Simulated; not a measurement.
SnO2: computed property card

SnO2:
```yaml
crystal:
  lattice:
    - [3.21643, 0.00000, 0.00000]
    - [-1.60821, 2.78551, 0.00000]
    - [0.00000, 0.00000, 4.59343]
  atoms:
    - { symbol: Sn, position: [0.00000, 0.00000, 0.00000] }
    - { symbol: O, position: [0.33333, 0.66667, 0.22003] }
    - { symbol: O, position: [0.66667, 0.33333, 0.77997] }
```

Space group P-3m1 (No. 164), CdI2 type; conventional cell a = b = 3.216 Å, c = 4.593 Å, α = β = 90.00°, γ = 120.00°.

Method: DFT-PBE+D3(BJ) with PAW potentials. Geometry: relaxed at this level of theory. Other levels are named where they apply.

**Cell and energy**

```yaml
volume_per_atom: 13.72 Å³
density: 6.08 g/cm³
Formation energy from the elements (no fitted shifts): -142 kJ/mol of atoms
```

**Electronic structure**

```yaml
band_gap: 1.87 eV (indirect)
valence_band_maximum: on the K–Γ line, 73 % of the way from K
conduction_band_minimum: at Γ
smallest_direct_gap_on_the_standard_path: 1.93 eV
electron_effective_mass: 0.26, 0.26, 0.35 mₑ (principal values)
Electron effective mass with spin–orbit coupling: 0.26, 0.26, 0.35 mₑ (principal values)
HSE06 gap on the PBE+D3(BJ) cell: 3.40 eV
Gap with spin–orbit coupling: 1.88 eV
```

**Mechanics**

```yaml
Bulk modulus (Birch–Murnaghan fit): 29.8 GPa
Pressure derivative B′: 12.2
Elastic constants (relaxed ions, GPa): C11 = 284, C12 = 84.6, C13 = 12.5, C14 = -5.5, C33 = 31.4, C44 = 6.9
mechanical_stability: stable (all eigenvalues of C positive)
```

**Dielectric response**

```yaml
Electronic dielectric constant ε∞ (DFPT): 4.62 (xx = yy), 2.95 (zz)
Static dielectric constant ε0 (ions relaxed, cell fixed): 11.1 (xx = yy), 3.91 (zz)
Born charges (a third of the trace): Sn +3.71, O -1.85 e
```

**Phonons**

```yaml
Highest zone-centre frequency (without LO–TO term): 488 cm⁻¹
zone_centre_stability: no imaginary mode at Γ
dynamical_stability_on_the_path: stable (no imaginary branch)
zero_point_energy: 66.5 meV/atom
Vibrational entropy at 300 K: 19.3 J/(K·mol of atoms)
```

**Charges**

```yaml
bader_charges: Sn +2.36, O -1.18 e
```

The cell is a constructed one: a structure type filled with these elements; neither database checked (COD, Materials Project) lists it. It is not the phase usual at ambient conditions (space group No. 136). The cell was relaxed with PBE+D3(BJ) under the symmetry of its start. The references are the lowest solids computed at this level, not always the standard phases (solids in place of the gases). Spin–orbit coupling is left out wherever it is not named.

Potentials: the later of the program's two PAW sets.
